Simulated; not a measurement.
**Ni2Ge and its competing phases**

These are results of DFT PBE, scalar-relativistic, plane waves, PAW, not measurements. Settings: cutoff 420 eV, Γ-centred meshes spaced at most about 0.3 Å⁻¹, and about 0.25 Å⁻¹ or finer for metals (2π included), Gaussian smearing. No spin polarisation.

Energies over the elements count from the elements' standard structures at the same level, with no fitted energy shifts.

All energies are static (0 K, no zero-point motion).

The competitors are the elements and 8 reference phases of this chemical system (from databases or known types: Ni19Ge12, Ni2Ge, Ni3Ge, Ni5Ge3, Ni7Ge4, NiGe, NiGe2, NiGe3), relaxed at the same level; other known phases may be missing.

The candidate was reached from: random cell.

```
Ni Ge
1.0
     4.05157    0.00000    0.00000
    -2.02578    3.50876    0.00000
     0.00000    0.00000    2.61977
Ni Ge
2 1
Direct
  0.33333 0.66667 0.00000
  0.66667 0.33333 0.00000
  0.00000 0.00000 0.50000
```

The lowest competing mixture at this composition:

```csv
phase,space group,source,share of atoms,ΔE_f (eV/atom)
Ni3Ge,Pm-3m (No. 221),Materials Project,0.3333,-0.285
Ni5Ge3,C2/c (No. 15),Materials Project,0.6667,-0.309
```

Question: What are the hull's energy here, the candidate's formation energy and its margin?

Answer: The hull lies at -0.301 eV/atom, the weighted sum of the last column. The candidate has 0.104 eV/atom, which is 0.40 eV/atom above it. The candidate matches no cell in the subsets of the Crystallography Open Database and the Materials Project at hand. A phase this far over the hull is unlikely to be made. It holds Ge–Ge chains (shortest 2.62 Å).
